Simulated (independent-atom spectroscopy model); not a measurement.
Calculated thin-foil intensities (RBEB ionisation, xraylib yields and rates) for an ideal detector. Only a fixed set of main lines is modelled (Kα, Kβ; from Sc Lℓ, Lη, Lα, Lβ1-4,6,15, Lγ1-3; from Gd Mα and Mβ, which are rough), and Siegbahn partners within 80 eV are merged at their weighted mean. Lines under 0.5 % are left out. Conditions: 100 keV beam, spectrum up to 20 keV.

Q: Every element of the compound shows at least one peak. Which elements are present, and in what ratio?

```
energy (keV)  relative intensity
       2.050               100.0
       2.127                46.5
       3.188                 2.5
       3.437                0.82
       3.604                65.6
       3.844                28.6
       3.915                10.9
       3.980                0.51
       4.101                 8.3
       4.349                 3.7
       4.600                 2.2
       5.177                 2.3
       5.817                0.67
       5.843                56.1
       6.438                 3.7
       6.457                24.7
       6.571                 5.3
       6.617                0.53
       6.844                 9.4
       7.484                 4.3
       7.784                 2.2
       8.266                 2.7
       9.362                 5.6
       9.443                49.7
       9.975                0.54
      10.840                0.67
      10.854                 2.5
      11.071                19.9
      11.235                 3.0
      11.248                10.2
      12.942                 3.9
      13.273                0.64
      13.361                0.81
```

In this model the signal per atom, relative to the largest, is 1.00 for the peak at 2.050, 0.656 for the peak at 3.604, 0.561 for the peak at 5.843.

A: EuSbPt. Assignments: 2.050 Pt Mα1,2, 2.127 Pt Mβ, 3.188 Sb Lℓ, 3.437 Sb Lη, 3.604 Sb Lα1,2, 3.844 Sb Lβ1, 3.915 Sb Lβ3,4, 3.980 Sb Lβ6, 4.101 Sb Lβ2,15, 4.349 Sb Lγ1, 4.600 Sb Lγ2,3, 5.177 Eu Lℓ, 5.817 Eu Lη, 5.843 Eu Lα1,2, 6.438 Eu Lβ4, 6.457 Eu Lβ1, 6.571 Eu Lβ3, 6.617 Eu Lβ6, 6.844 Eu Lβ2,15, 7.484 Eu Lγ1, 7.784 Eu Lγ2,3, 8.266 Pt Lℓ, 9.362 Pt Lα2, 9.443 Pt Lα1, 9.975 Pt Lη, 10.840 Pt Lβ6, 10.854 Pt Lβ4, 11.071 Pt Lβ1, 11.235 Pt Lβ3, 11.248 Pt Lβ2,15, 12.942 Pt Lγ1, 13.273 Pt Lγ2, 13.361 Pt Lγ3. Intensity over signal per atom gives Pt 100.0/1.00 ≈ 100, Sb 65.6/0.656 ≈ 100, Eu 56.1/0.561 ≈ 100, in the ratio 1 : 1 : 1.
